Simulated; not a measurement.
Cu$_{2}$Se (F-43m), relaxed with PBE (plane waves, PAW): a = b = c = 5.8036 Å, α = β = γ = 90.00°.

```
Item                  Result
--------------------  ------
ΔH_f (eV/atom)          0.04
B₀ by P(V) fit (GPa)    88.0
```

Problem. The same phase is relaxed and computed with PBEsol in the same code. What are the cell and these values now?

Solution. a = b = c = 5.692 Å, α = β = γ = 90.00°.

* **ΔH_f (eV/atom)**: 0.05
* **B₀ by P(V) fit (GPa)**: 106

Standing as an ambient phase not checked: Cu2Se, F-43m (Cu on 4c, Cu on 4b, Se on 4a). Unstable at this level: Cu2Se, F-43m (Cu on 4c, Cu on 4b, Se on 4a) with PBEsol. All cells were relaxed under the symmetry of their starts (and spin orders); stability against distortions was not tested throughout. Rows with no word on spin ran without spin polarisation. Spin–orbit coupling is left out wherever it is not named.

Potentials: the later of the program's two PAW sets.

The program is a plane-wave DFT code.

Formation energies count from the lowest solids of the elements computed at the same level, not from gases.
